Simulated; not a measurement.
Relaxed candidate structures of BeTe:

A. P4/mmm (No. 123), tP2; a = b = 3.6245 Å, c = 3.0871 Å, α = β = γ = 90.00°; Be 1d (0.500, 0.500, 0.500); Te 1b (0.000, 0.000, 0.500)

B. P6₄22 (No. 181), hP6; a = 3.726 Å, b = 3.726 Å, c = 10.383 Å, α = 90.00°, β = 90.00°, γ = 120.00°; Be 3c (0.500, 0.000, 0.000); Te 3b (0.000, 0.000, 0.167)

C. F-43m (No. 216), cF8, zinc blende type; a = 5.604 Å, b = 5.604 Å, c = 5.604 Å, α = 90.00°, β = 90.00°, γ = 90.00°; Te 4c (0.250, 0.250, 0.250); Be 4a (0.000, 0.000, 0.000)

D. Pmmm (No. 47), oP4; a = 3.4568 Å, b = 3.4926 Å, c = 6.3149 Å, α = 90.00°, β = 90.00°, γ = 90.00°; Be 2t (0.500, 0.500, 0.189); Te 1a (0.000, 0.000, 0.000); Te 1d (0.500, 0.000, 0.500)

E. P6₃/mmc (No. 194), hP4, NiAs type; a = 3.805 Å, b = 3.805 Å, c = 5.967 Å, α = 90.00°, β = 90.00°, γ = 120.00°; Te 2c (0.333, 0.667, 0.250); Be 2a (0.000, 0.000, 0.000)

**Question.** Put the candidates in order of energy per atom, lowest first, for PBEsol (plane waves to 420 eV, PAW, scalar-relativistic).

**Answer.** C (reference, the lowest of the structures calculated here), E (+0.43 eV/atom), B (+0.69 eV/atom), D (+0.71 eV/atom), A (+0.79 eV/atom)

**Question.** Give each candidate's band gap.

**Answer.** No gap: A, B, D, E. C: 1.84 eV (no spin-orbit coupling).

 2 generated cells of layers, chains or molecules, poorly bound without dispersion, are left out. Each run could gain symmetry but not lose that of its start, so entries can be saddle points. From databases, or of a type measured for this composition: F-43m, cF8, zinc blende type, and P6₃/mmc, hP4, NiAs type (the high-pressure phase); the others are generated cells (placed on structure types, drawn at random, substituted or restacked) that were not matched to a known phase here. Energies are at zero temperature and pressure, without zero-point motion. No spin polarisation in the result. Spin-orbit coupling is missing; with elements this heavy it can move band edges by tenths of an eV or more.
